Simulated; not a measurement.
ZnHgS₂:
```yaml
crystal:
  lattice:
    - [1.97532, 1.14045, 6.54417]
    - [-1.97532, 1.14045, 6.54417]
    - [0.00000, -2.28090, 6.54417]
  atoms:
    - { symbol: Zn, position: [0.50089, 0.50089, 0.50089] }
    - { symbol: Hg, position: [0.99659, 0.99659, 0.99659] }
    - { symbol: S, position: [0.86903, 0.86903, 0.86903] }
    - { symbol: S, position: [0.38351, 0.38351, 0.38351] }
```

Relaxed with PBEsol. Special points in fractions of this cell's reciprocal vectors: Γ (0.000, 0.000, 0.000); T (0.500, 0.500, 0.500); H2 (0.813, 0.187, 0.500); H0 (0.500, -0.187, 0.187); L (0.500, 0.000, 0.000); S0 (0.343, -0.343, 0.000); S2 (0.657, 0.000, 0.343); F (0.500, 0.000, 0.500).

Task: List the band energies nearest the valence-band maximum at these points for the unnamed program at the PBEsol level (PAW).

Result: In eV from the valence-band maximum; about four levels below and three above (degenerate sets whole), none deeper than 8.9 eV; points with the same levels are listed once.

```csv
k,below,above
Γ,-1.41 -1.41 -0.36 0.00 0.00,0.36 2.40 5.75
T,-1.23 -1.23 -0.25 -0.25,2.12 2.21 5.05
H2,-3.39 -2.67 -1.95 -1.79,3.10 4.14 5.06
L,-2.78 -2.64 -2.26 -1.35,3.27 3.51 4.79
S0,-3.49 -2.64 -2.03 -1.78,3.14 4.35 4.98
F,-2.65 -2.48 -1.23 -0.87,1.85 3.08 3.40
```

Space group R3m. The workflow started from a Materials Project entry (that database holds measured and hypothetical structures alike); the Crystallography Open Database copy checked does not list it. Its standing as an ambient phase is unchecked. The PBEsol relaxation kept the symmetry of its start; of distortions, only those at the zone centre were tested. Scalar-relativistic: spin–orbit coupling is off unless named, which matters more the heavier the elements.

Potentials: the later of the program's two PAW sets.
